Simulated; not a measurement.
Values for one crystal, relaxed and computed with plane-wave PAW PBE; other levels are named.

```yaml
volume_per_atom: 8.43 Å³
band_gap: 4.44 eV (indirect)
valence_band_maximum: at Γ
electron_effective_mass: 0.33, 0.33, 0.58 mₑ (principal values)
Formation energy from the elements (no fitted shifts): -1.19 eV/atom
Hole effective mass, band 1 of 3 at the edge: 0.93 along [100], 6.5 along [110], 2.2 along [111] (mₑ)
conduction_band_minimum: at X (3 equivalent valleys)
```

Pick the material that matches.
(A) BaO, rock salt
(B) PbS, rock salt
(C) BN, Immm (B on 2a, N on 2b)
(D) AlN, rock salt

D, AlN, rock salt

Space group Fm-3m (rock salt). This is a known high-pressure phase of the composition, computed here at zero pressure and temperature. The cell was relaxed with PBE under the symmetry of its start; whether a distortion lowers the energy is not shown. The references are the lowest solids computed at this level, not always the standard phases (solids in place of the gases).

Potentials: the later of the program's two PAW sets.
